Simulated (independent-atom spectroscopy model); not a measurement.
SrMgF₄: electron backscattering and penetration

Material: SrMgF₄, density 3.882 g/cm³ (from a cell in the Crystallography Open Database). Simulated by single-scattering Monte Carlo in a thick homogeneous target (6000 tracks per energy, so values carry statistical noise): Dirac partial-wave elastic cross sections of free atoms and continuous slowing down by the Joy-Luo formula, without straggling or secondary electrons. Tracks are followed down to 3 % of the beam energy or 100 eV, whichever is larger.

Beam tilt 60° from the normal.

```
beam (keV)  backscatter coefficient  mean exit energy / beam energy  depth holding 99 % of tracks (nm)  median deposition depth (nm)  radius holding 90 % of exits (nm)
         3                     0.42                            0.70                                 92                            22                                 64
         7                     0.43                            0.73                                370                            93                                250
        50                     0.44                            0.75                              10000                          2700                               6900
```

Run: 1.4 s of CPU time on 1 thread of Intel(R) Xeon(R) Processor @ 2.60GHz (shared host), peak memory 0.87 GiB.
